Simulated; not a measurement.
Relaxed-ion elastic tensor of WC (zinc blende, space group No. 216) in GPa (Voigt order), the unnamed program at the PBEsol level (PAW); density 12.85 g/cm³, 12.66 Å³ per atom.

```json
[
 {"": "1", "1": "342", "2": "248", "3": "248", "4": "0.0", "5": "0.0", "6": "0.0"},
 {"": "2", "1": "248", "2": "342", "3": "248", "4": "0.0", "5": "0.0", "6": "0.0"},
 {"": "3", "1": "248", "2": "248", "3": "342", "4": "0.0", "5": "0.0", "6": "0.0"},
 {"": "4", "1": "0.0", "2": "0.0", "3": "0.0", "4": "17.7", "5": "0.0", "6": "0.0"},
 {"": "5", "1": "0.0", "2": "0.0", "3": "0.0", "4": "0.0", "5": "17.7", "6": "0.0"},
 {"": "6", "1": "0.0", "2": "0.0", "3": "0.0", "4": "0.0", "5": "0.0", "6": "17.7"}
]
```

Question: Is the crystal mechanically stable?

Answer: Yes: the smallest eigenvalue of C is 17.7 GPa.

Question: Work out the Voigt, Reuss and Hill averages.

Answer: K_V = 279, K_R = 279, K_H = 279; G_V = 29.5, G_R = 23.6, G_H = 26.5 GPa.

Question: Give Young's modulus, Poisson's ratio, Pugh's ratio and the universal anisotropy index.

Answer: E = 9KG/(3K + G) = 77.1 GPa; ν = 0.45; K/G = 10.53 (ductile by the Pugh limit of 1.75); A_U = 5G_V/G_R + K_V/K_R − 6 = 1.25.

Question: Estimate the sound speeds and the Debye temperature.

Answer: v_l = √((K + 4G/3)/ρ) = 4950 m/s, v_t = √(G/ρ) = 1440 m/s, mean 1640 m/s; Θ = (h/k)(3n/4πV)^(1/3) v_m = 209 K.

Question: Give the Zener ratio and Young's modulus along [100], [110] and [111].

Answer: A = 2C44/(C11 − C12) = 0.37; 1/E = S11 − 2(S11 − S12 − S44/2)Γ with Γ = 0, 1/4, 1/3 gives 134, 61.3, 51.9 GPa.

Space group F-43m (zinc blende). The start of the workflow was typed in or built on a structure type; neither database checked (COD, Materials Project) lists it. It is not the phase usual at ambient conditions (space group No. 187). The cell was relaxed with PBEsol under the symmetry of its start; of distortions, only those at the zone centre were tested. No spin polarisation was allowed. Its formation energy is positive at this level, so the cell may be metastable or incomplete. As this level gives no gap, shear constants depend on the k-mesh and smearing (Fermi–Dirac, 0.1 eV here). Scalar-relativistic: spin–orbit coupling is off unless named, which matters more the heavier the elements.

Potentials: the earlier of the program's two PAW sets. The files were generated under PBE; for other functionals the program regenerates the frozen cores, and for LDA and PBEsol the local potential too.
